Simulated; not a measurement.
Input file for the program:

Input:
```yaml
crystal:
  lattice:
    - [0.0, 2.8703764821, 2.8703764821]
    - [2.8703764821, 0.0, 2.8703764821]
    - [2.8703764821, 2.8703764821, 0.0]
  atoms:
    - { symbol: Pd, position: [0.0, 0.0, 0.0] }
    - { symbol: Pd, position: [0.25, 0.25, 0.25] }
kpoints:
  mp_grid: { grid: [12, 12, 12] }
  band_path:
    path:
      - [[0.0, 0.0, 0.0], [0.5, 0.0, 0.5], [0.625, 0.25, 0.625]]  # Γ-X-U
      - [[0.375, 0.375, 0.75], [0.0, 0.0, 0.0], [0.5, 0.5, 0.5], [0.5, 0.25, 0.75], [0.5, 0.0, 0.5]]  # K-Γ-L-W-X
    npoints: 18
hamiltonian:
  xc: r2scan
  pseudopotentials: { paw: { folder: ./paw }, kind: paw }
scf:
  n_extra_bands: 8
  convergence: { dr2_threshold: 0.0000000001 }
  occupations: { method: gaussian, width: 0.1 }
checkpoint: { write: metal.run }
output:
  forces: true
  stress: true
  eigenvalues: true
  cutoff_correction: 700 eV
  dos:
    e_range: [-15.0, 12.0]
    de: 0.05
    nscf_kmesh: { grid: [19, 19, 19] }
    projected: { site_lists: { cell: [Pd] } }
```

Output (shortened):

```
Pseudopotential: Pd, paw, valence charge 18
Functional definition: r2SCAN
Crystal: 2 atoms, lattice volume = 47.298 Å³
Basis set: ecut = 500 eV, 1243 PW (Γ), exchange–correlation on 120×120×120 points (64 copies of the dense FFT grid, shifted against one another)
Bands: 26, of which v1, the nominal top of the filled ones, is band 18 counted from 1 (17 counted from 0)
Symmetry: 48 space group operations
Space group: Fd-3m (ITA 227), of the structure as read, at distance tolerance 3.6e-5 Å
k-points: 72 of 1728
SCF iter   1: F=—  HF=-13970.515744 eV  |F-HF|=—  |Δ(HF+E_count)|=         —  Δρ=1.10e-1  dr2=7.18e0  dr2_τ=1.14e-1  ethr=3.10e-3  ⟨swp⟩=5.7  Hψ=8554  notcnv=0  defer=22
preconditioner: auto → LDOS
SCF iter   2: F=—  HF=-13969.506390 eV  |F-HF|=—  |Δ(HF+E_count)|=    1.01e0  Δρ=7.83e-2  dr2=2.10e0  dr2_τ=3.08e-1  ethr=3.10e-3  ⟨swp⟩=3.0  Hψ=4459  notcnv=0  defer=193
SCF iter   3: F=—  HF=-13969.131956 eV  |F-HF|=—  |Δ(HF+E_count)|=   3.74e-1  Δρ=1.66e-2  dr2=1.57e-1  dr2_τ=4.50e-3  ethr=3.10e-3  ⟨swp⟩=2.5  Hψ=3462  notcnv=0  defer=193
SCF iter   4: F=—  HF=-13969.108881 eV  |F-HF|=—  |Δ(HF+E_count)|=   2.31e-2  Δρ=2.34e-3  dr2=4.16e-3  dr2_τ=7.88e-5  ethr=4.35e-4  ⟨swp⟩=2.8  Hψ=3284  notcnv=0  defer=203
SCF iter   5: F=—  HF=-13969.108834 eV  |F-HF|=—  |Δ(HF+E_count)|=   4.68e-5  Δρ=2.71e-4  dr2=4.70e-5  dr2_τ=7.65e-7  ethr=1.16e-5  ⟨swp⟩=2.0  Hψ=2270  notcnv=0  defer=203
SCF iter   6: F=—  HF=-13969.108836 eV  |F-HF|=—  |Δ(HF+E_count)|=   2.31e-6  Δρ=5.71e-5  dr2=1.67e-6  dr2_τ=1.71e-7  ethr=1.31e-7  ⟨swp⟩=2.0  Hψ=2414  notcnv=0  defer=203
SCF iter   7: F=—  HF=-13969.108840 eV  |F-HF|=—  |Δ(HF+E_count)|=   4.38e-6  Δρ=5.04e-6  dr2=7.81e-9  dr2_τ=2.19e-9  ethr=4.64e-9  ⟨swp⟩=2.2  Hψ=2626  notcnv=0  defer=203
SCF iter   8: F=-13969.108840 eV  HF=-13969.108840 eV  |F-HF|=3.82e-11  |Δ(HF+E_count)|=   3.61e-9  Δρ=4.77e-7  dr2=6.43e-11  dr2_τ=3.31e-12  ethr=1.00e-12  ⟨swp⟩=9.2  Hψ=9806  notcnv=0
SCF 1 converged in 8 iterations: F = -13969.108840 eV  dr2 = 6.43e-11
NSCF: frozen V_eff on 110 k-points
NSCF: frozen V_eff on 220 k-points
SCF converged after 8 iterations
Free energy (F): -13969.108840 eV
Harris-Foulkes:  -13969.108840 eV  (|F-HF|=3.82e-11)
Internal energy: -13969.068965 eV  (E = F + TS)
E sigma→0 (E₀):  -13969.088903 eV
Entropy (-TS):   -0.039876 eV (-19.938 meV/atom)
Estimated correction to a cutoff of 700 eV: -0.008842 eV
Fermi energy:    10.257617 eV
--- Per-component energies (eV) ---
  E_band       = -637.034333
  E_kinetic    = 902.555952
  E_local      = -5588.524560  (includes V_loc(G=0)·N_el)
  E_nonlocal   = 744.366811
  E_hartree    = 2276.706160
  E_xc         = -257.353567
  E_vxc        = -375.436996  (∫ρ·V_xc dr)
  E_paw        = -7668.088431  (= ΣΔE_a)
  E_vpaw       = -901.911846  (= ΣTr[D̂ρ^β])
  E_aug_tail   = 0.000337  (compensation charges beyond the density's cutoff)
  E_vtau       = 28.504143  (kinetic-family band-sum trace: ∫τ·v_τ [+ j·A + Jᵃ·Aᵃ] dr)
  E_ewald      = -4377.827501
  E_core_change = -0.904166  (= ΣΔE_core)
  E_smearing   = -0.039876  (= −TS)
  E_closure    = 0.000000  (closes the sum)
  Σ components = -13969.108840   (vs F -13969.108840, Δ=0.00e0)
  [band-id]    e_kinetic+e_local+e_nonlocal+2·e_hartree+e_vxc+e_vpaw+e_augmentation_tail+e_vtau = -637.033837   (vs E_band -637.034333, Δ=4.95e-4)
--- Forces (eV/Å), atoms counted from 1 ---
  atom   1  Pd     0.00000000     0.00000000     0.00000000
  atom   2  Pd     0.00000000     0.00000000     0.00000000
  max |Σ_I F_I| component: 6.48e-17 eV/Å
--- Stress (GPa, compression-positive) ---
       -0.002423       0.000000       0.000000
        0.000000      -0.002423       0.000000
        0.000000       0.000000      -0.002423
  P = ⅓ Tr σ = -0.0024 GPa (-0.024 kbar)
--- Band table (eV; the first three rows and the last of 72) ---
  k-point 0: bands = ["-76.0565", "-75.9086", "-41.0787", "-41.0787", "-41.0787", "-40.7373", "-40.7373", "-40.7373", "5.6728", "6.6833", "6.6833", "6.8467", "6.8467", "6.8467", "8.8772", "8.8772", "8.8772", "10.0632", "10.0632", "22.6198", "22.6198", …
  k-point 1: bands = ["-76.0546", "-75.9105", "-41.0811", "-41.0811", "-41.0775", "-40.7387", "-40.7349", "-40.7349", "5.7773", "6.6079", "6.6079", "6.8493", "6.9505", "6.9505", "8.8396", "8.8636", "8.8636", "10.0665", "10.0665", "20.5567", "21.8985", …
  k-point 2: bands = ["-76.0492", "-75.9159", "-41.0873", "-41.0873", "-41.0742", "-40.7426", "-40.7286", "-40.7286", "6.0672", "6.5334", "6.5334", "6.8682", "7.0915", "7.0915", "8.7545", "8.8454", "8.8454", "10.0689", "10.0689", "18.3631", "21.0927", …
  k-point 71: bands = ["-75.9827", "-75.9827", "-41.1440", "-41.1440", "-40.9091", "-40.9091", "-40.6725", "-40.6725", "6.2225", "6.2225", "7.2511", "7.2511", "7.8917", "7.8917", "8.3057", "8.3057", "10.3555", "10.3555", "12.8177", "12.8177", "14.0867", …
```

Cost: about 25 core-seconds (a rough figure) on shared cores.

The start of the workflow was typed in or built on a structure type; neither database checked (COD, Materials Project) lists it. It is not the phase usual at ambient conditions (space group No. 225). The cell was relaxed with r²SCAN under the symmetry of its start. At this level the phase is mechanically unstable. The run is not spin-polarised. Scalar-relativistic: spin–orbit coupling is off unless named, which matters more the heavier the elements.

Potentials: the earlier of the program's two PAW sets. The files were generated under PBE; for other functionals the program regenerates the frozen cores, and for LDA and PBEsol the local potential too.

The program is a plane-wave DFT code.
